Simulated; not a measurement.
# Relaxing YAl2Ge2

The calculation used DFT r2SCAN, scalar-relativistic, plane waves, PAW. Settings: 500 eV cutoff, 12×12×6 k-mesh, Gaussian smearing of 0.10 eV, no spin polarisation.

What was changed: biaxial strain in the a-b plane, c and atoms relaxed: -2.0 %.

Command:

```bash
dft run input.yaml --threads 1 --pin off --max-ram 2560MiB --backend cpu --events-out ev --progress --plain --runs-dir out
```

Input:

```yaml
crystal:
  lattice:
    - [4.1505759577, 0.0, 0.0]
    - [-2.0752879788, 3.5945042197, 0.0]
    - [0.0, 0.0, 6.7418203332]
  atoms:
    - { symbol: "Y", position: [0.0, 0.0, 0.0] }
    - { symbol: Al, position: [0.3333333333, 0.6666666667, 0.6409048932] }
    - { symbol: Al, position: [0.6666666667, 0.3333333333, 0.3590951068] }
    - { symbol: Ge, position: [0.3333333333, 0.6666666667, 0.2598264697] }
    - { symbol: Ge, position: [0.6666666667, 0.3333333333, 0.7401735303] }
basis:
  ecutwfc: 500
kpoints:
  mp_grid: { grid: [12, 12, 6] }
hamiltonian:
  xc: r2scan
scf:
  occupations: { method: gaussian, width: 0.1 }
output:
  forces: true
  stress: true
  eigenvalues: true
relax:
  adjacent_minimum: "off"
  f_tol: 0.008
  max_steps: 40
  cell: { stress_tol: 0.015, fix: [a, b, gamma] }
```

F is the free energy. Steps run on the plane waves of an earlier cell, but the last one, and at times one on the way, on a freshly chosen basis, so a repeated geometry can differ a little in energy. The held parts of the cell keep their stress, so P needn't end at zero.

Steps:

| step | F − F(1) (eV) | largest force component (eV/Å) | V (Å³/atom) | P (GPa) |
| --- | --- | --- | --- | --- |
| 1 | 0.0000 | 0.075 | 20.117 | 2.33 |
| 2 | -0.0007 | 0.080 | 20.283 | 1.65 |
| 3 | -0.0019 | 0.009 | 20.221 | 1.85 |
| 4 | -0.0019 | 0.002 | 20.218 | 1.86 |
| 5 | -0.0020 | 0.002 | 20.218 | 1.86 |

Relaxed structure:

```yaml
crystal:
  lattice:
    - [4.15058, 0.00000, 0.00000]
    - [-2.07529, 3.59450, 0.00000]
    - [0.00000, 0.00000, 6.77576]
  atoms:
    - { symbol: Y, position: [0.00000, 0.00000, 0.00000] }
    - { symbol: Al, position: [0.33333, 0.66667, 0.63866] }
    - { symbol: Al, position: [0.66667, 0.33333, 0.36134] }
    - { symbol: Ge, position: [0.33333, 0.66667, 0.25959] }
    - { symbol: Ge, position: [0.66667, 0.33333, 0.74041] }
```

The structure is trigonal, space group P-3m1 (No. 164). The conventional cell has a = 4.151 Å, b = 4.151 Å, c = 6.776 Å, α = 90.00°, β = 90.00°, γ = 120.00°. Y (site symmetry -3m) is surrounded by 6 Ge at 2.97 Å. Al (site symmetry 3m) is surrounded by 4 Ge at 2.49 to 2.57 Å. Ge (site symmetry 3m) is surrounded by 4 Al at 2.49 to 2.57 Å.

The run converged. Time: 3.1 min on 1 thread of Arm Neoverse V1 (shared host), peak memory 0.77 GiB.